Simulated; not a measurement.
MoH2, 1T layer, relaxed and computed with two functionals (plane waves, PAW).

```
functional  a (Å)  thickness (Å)
----------  -----  -------------
PBE             …              …
r²SCAN+D4   2.740           2.25
```

### Question
What belongs in the gaps?

### Answer

- PBE, a (Å): 2.759
- PBE, thickness (Å): 2.23

All cells were relaxed under the symmetry of their starts (and spin orders); stability against distortions was not tested throughout. Rows with no word on spin ran without spin polarisation. Spin–orbit coupling is left out wherever it is not named. Constructed layers (a layer type filled with these elements): MoH2, 1T layer; MoH2, 1T layer.

Potentials: the later of the program's two PAW sets.

The program is a plane-wave DFT code.
